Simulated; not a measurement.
Is this InBiO stable against decomposition?

Level of theory: DFT PBE, scalar-relativistic, plane waves, PAW. All cells share a 420 eV cutoff and Γ-centred k meshes spaced at most about 0.3 Å⁻¹ (about 0.25 or finer for metals, 2π included). No spin polarisation.

Formation energies are uncorrected and refer to the elements' standard structures at the same level (O₂ as a molecule).

These are static total energies at zero pressure. Spin–orbit coupling, which can matter for Bi, is left out. O stands nearly free of neighbours here, and without spin polarisation the energy of such atoms comes out too high.

The competitors are the elements and 17 reference phases of this chemical system (from databases or known types, among them Bi13O20, Bi2O3, Bi2O5, Bi3O2, Bi4O7, BiO2, In2Bi, In2O), relaxed at the same level; other known phases may be missing.

The candidate was reached from: CaSbAu type (P6_3/mmc).

```xyz
6
Lattice="4.8787 0.0000 0.0000 -2.4394 4.2251 0.0000 0.0000 0.0000 6.6241" Properties=species:S:1:pos:R:3 pbc="T T T"
In    0.0000    2.8167    4.9681
In    2.4394    1.4084    1.6560
Bi    0.0000    2.8167    1.6560
Bi    2.4394    1.4084    4.9681
O     0.0000    0.0000    0.0000
O     0.0000    0.0000    3.3121
```

The lowest competing mixture at this composition:

```csv
phase,space group,source,share of atoms,ΔE_f (eV/atom)
Bi,-,element,0.2222,-0.0015
InBi,P4/nmm (No. 129),Materials Project,0.2222,-0.006
In2O3,Ia-3 (No. 206),Materials Project,0.5556,-1.556
```

The lowest database cell of Bi (-0.0015) lies slightly below the reference, hence the non-zero entry.

**Question.** What are the hull's energy here, the candidate's formation energy and its margin?

**Answer.** The hull lies at -0.866 eV/atom, the weighted sum of the last column. The candidate has 0.502 eV/atom, which is 1.37 eV/atom above it. The candidate matches no cell in the subsets of the Crystallography Open Database and the Materials Project at hand. A phase this far over the hull is unlikely to be made.
